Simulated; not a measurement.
AlBN2:
```
CELL_PARAMETERS angstrom
     -2.04375     2.04375     3.80859
      2.04375    -2.04375     3.80859
      2.04375     2.04375    -3.80859
ATOMIC_POSITIONS crystal
  Al 0.75000 0.25000 0.50000
  Al 0.00000 0.00000 0.00000
  B  0.25000 0.75000 0.50000
  B  0.50000 0.50000 0.00000
  N  0.18185 0.12500 0.55685
  N  0.87500 0.43185 0.05685
  N  0.56815 0.62500 0.44315
  N  0.37500 0.81815 0.94315
```

x, y and z are the axes in which the lattice vectors are written.

Give the high-frequency dielectric tensor and the Born effective charge tensors of the independent atoms from DFPT, the unnamed program at the PBEsol level (PAW).


ε∞:
```
4.84  0.00  0.00
0.00  4.84  0.00
0.00  0.00  4.93
```
Z* of atom 1 (Al), rows: field, columns: displacement, in e:
```
 2.66   0.02   0.00
-0.02   2.66   0.00
 0.00   0.00   2.70
```
Z* of atom 3 (B), rows: field, columns: displacement, in e:
```
 2.04   0.06   0.00
-0.06   2.04   0.00
 0.00   0.00   2.21
```
Z* of atom 5 (N), rows: field, columns: displacement, in e:
```
-2.47   0.00  -0.38
 0.00  -2.23   0.00
-0.36   0.00  -2.45
```


Space group I-42d (chalcopyrite). The start of the workflow was typed in or built on a structure type; neither database checked (COD, Materials Project) lists it. Whether it is the stable phase at ambient conditions was not checked. The PBEsol relaxation kept the symmetry of its start; of distortions, only those at the zone centre were tested.

Potentials: the earlier of the program's two PAW sets. The files were generated under PBE; for other functionals the program regenerates the frozen cores, and for LDA and PBEsol the local potential too.
